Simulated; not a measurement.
## Property card for LaN

LaN:
```cif
data_LaN
_chemical_formula_sum 'La1 N1'
_space_group_name_H-M_alt 'Pm-3m'
_space_group_IT_number 221
_space_group_name_Hall '-P 4 2 3'
_cell_length_a 3.16595
_cell_length_b 3.16595
_cell_length_c 3.16595
_cell_angle_alpha 90.000
_cell_angle_beta 90.000
_cell_angle_gamma 90.000
loop_
_atom_site_label
_atom_site_type_symbol
_atom_site_symmetry_multiplicity
_atom_site_Wyckoff_symbol
_atom_site_fract_x
_atom_site_fract_y
_atom_site_fract_z
_atom_site_occupancy
La1 La 1 a 0.00000 0.00000 0.00000 1
N1 N 1 b 0.50000 0.50000 0.50000 1
```

Space group Pm-3m (No. 221), CsCl type; conventional cell a = 3.1660 Å, b = 3.1660 Å, c = 3.1660 Å, α = 90.00°, β = 90.00°, γ = 90.00°.

Method: r²SCAN in a plane-wave PAW code. Geometry: relaxed at this level of theory. Other levels are named where they apply.

### Cell and energy

Volume per atom: 15.87 Å³
Density: 8.00 g/cm³
Formation energy from the elements (no fitted shifts): -922 meV/atom

### Electronic structure

Electronic character: metallic (no gap)
Density of states at the Fermi level: 0.08 states/eV per atom (mean over ±0.08 eV)
Gap with spin–orbit coupling: none (metallic)

### Mechanics

- Bulk modulus (Birch–Murnaghan fit): 135 GPa
- Pressure derivative B′: 4.2
- Elastic constants (relaxed ions, GPa): C11 = 376, C12 = 14.1, C44 = -46.1
- Mechanical stability: unstable (C has a negative eigenvalue)

### Charges

- Bader charges = La +1.73, N -1.73 e

The start of the workflow was typed in or built on a structure type; neither database checked (COD, Materials Project) lists it. COD files the formula under space group No. 225, so this cell is another polymorph or a model. Its standing as an ambient phase is unchecked. The r²SCAN relaxation kept the symmetry of its start. As this level gives no gap, shear constants depend on the k-mesh and smearing (Fermi–Dirac, 0.1 eV here). The references are the lowest solids computed at this level, not always the standard phases (solids in place of the gases). Scalar-relativistic: spin–orbit coupling is off unless named, which matters more the heavier the elements.

Potentials: the earlier of the program's two PAW sets. The files were generated under PBE; for other functionals the program regenerates the frozen cores, and for LDA and PBEsol the local potential too.
